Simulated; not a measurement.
HfP₄Si₂:
```yaml
crystal:
  lattice:
    - [3.61727, 0.00000, 0.00000]
    - [-1.80863, 3.13264, 0.00000]
    - [0.00000, 0.00000, 45.00000]
  atoms:
    - { symbol: P, position: [0.33333, 0.66667, 0.39528] }
    - { symbol: Si, position: [0.66667, 0.33333, 0.41665] }
    - { symbol: P, position: [0.66667, 0.33333, 0.46608] }
    - { symbol: Hf, position: [0.00000, 0.00000, 0.50000] }
    - { symbol: P, position: [0.33333, 0.66667, 0.53392] }
    - { symbol: Si, position: [0.33333, 0.66667, 0.58335] }
    - { symbol: P, position: [0.66667, 0.33333, 0.60472] }
```
Free-standing layer in the xy plane with vacuum along z and no interaction between images.

Relaxed with PBE. Special points in fractions of this cell's reciprocal vectors: Γ (0.000, 0.000, 0.000); M (0.500, 0.000, 0.000); K (0.333, 0.333, 0.000).

### Question
List the band energies nearest the Fermi level at these points for plane-wave PAW PBE.

### Answer
In eV from the Fermi level; about four levels below and three above (degenerate sets whole), none deeper than 8.9 eV; points with the same levels are listed once.

```tsv
k	below	above
Γ	-1.77 -1.77 -1.62 -1.62 -1.43	0.54 0.73 0.73
M	-1.88 -1.30 -0.43 -0.34	0.92 1.12 1.88
K	-3.62 -3.62 -1.96 -1.74 -1.74	1.83 1.83 1.96
```

Space group P-3m1 (MA2Z4 (octahedral core, outer Z over the far inner Z)-type). The layer was typed in or built on a layer type; whether it exists free-standing was not checked. The PBE relaxation kept the symmetry of its start; its stability against distortions is not shown here. No spin polarisation was allowed. Scalar-relativistic: spin–orbit coupling is off unless named, which matters more the heavier the elements.

Potentials: the later of the program's two PAW sets.
